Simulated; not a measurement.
YbNi2P2:
Space group I4/mmm (No. 139); a = b = 3.7990 Å, c = 9.2978 Å, α = β = γ = 90.00°

| atom | site | symmetry | x | y | z |
|---|---|---|---|---|---|
| Yb | 2a | 4/mmm | 0.0000 | 0.0000 | 0.0000 |
| P | 4e | 4mm | 0.0000 | 0.0000 | 0.3782 |
| Ni | 4d | -4m2 | 0.0000 | 0.5000 | 0.2500 |
(The calculation used a cell of 5 atoms; values per cell refer to that cell.)

Relaxed with PBEsol.

Tabulate the valence density and the electron localisation function along the shortest Ni–Ni contact (2.69 Å), PBEsol in a plane-wave PAW code.



| distance from Ni (Å) | density (e/Å³) | ELF |
|---|---|---|
| 0.27 | 31.47 | 0.57 |
| 0.40 | 15.05 | 0.44 |
| 0.54 | 6.16 | 0.34 |
| 0.67 | 2.43 | 0.27 |
| 0.81 | 1.00 | 0.21 |
| 0.94 | 0.51 | 0.17 |
| 1.07 | 0.36 | 0.18 |
| 1.21 | 0.29 | 0.22 |
| 1.34 | 0.28 | 0.24 |
| 1.48 | 0.29 | 0.22 |
| 1.61 | 0.36 | 0.18 |
| 1.75 | 0.51 | 0.17 |
| 1.88 | 1.00 | 0.21 |
| 2.01 | 2.43 | 0.27 |
| 2.15 | 6.16 | 0.34 |
| 2.28 | 15.05 | 0.44 |
| 2.42 | 31.47 | 0.57 |

The density is the valence pseudo-density with augmentation charge, so density and ELF within about 1 Å of a nucleus are not all-electron values.

The workflow started from an entry of the Crystallography Open Database (COD). Its standing as an ambient phase is unchecked. Symmetry was held in the PBEsol relaxation; its stability against distortions is not shown here. The workflow began spin-polarised and lost its moments. The 4f shell is in the valence. No Hubbard U is applied. Spin–orbit coupling is left out wherever it is not named.

Potentials: the later of the program's two PAW sets.
